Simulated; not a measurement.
A starting guess for CdTe:

```yaml
crystal:
  lattice:
    - [3.57915, 0.00000, 0.00000]
    - [0.00000, 3.57915, 0.00000]
    - [0.00000, 0.00000, 3.57915]
  atoms:
    - { symbol: Cd, position: [0.00000, 0.00000, 0.00000] }
    - { symbol: Te, position: [0.50000, 0.50000, 0.50000] }
```

Q: What pressure does PBE (plane waves, PAW) find here?

A: 11.8 GPa.

Q: Cell and atoms are relaxed under the start's symmetry. What changes?

A: The volume grows by 18.2 % and the energy changes by -129 meV/atom; space group Pm-3m. Structure at the end of this first relaxation, on a coarse k-mesh:
```yaml
crystal:
  lattice:
    - [3.78424, 0.00000, 0.00000]
    - [0.00000, 3.78424, 0.00000]
    - [0.00000, 0.00000, 3.78424]
  atoms:
    - { symbol: Cd, position: [0.00000, 0.00000, 0.00000] }
    - { symbol: Te, position: [0.50000, 0.50000, 0.50000] }
```

A made-up cell: these elements were put on the sites of a structure type; neither database checked (COD, Materials Project) lists it. It is not the phase usual at ambient conditions (space group No. 216). The cell was relaxed with PBE under the symmetry of its start; whether a distortion lowers the energy is not shown. Scalar-relativistic: spin–orbit coupling is off unless named, which matters more the heavier the elements.

Potentials: the later of the program's two PAW sets.
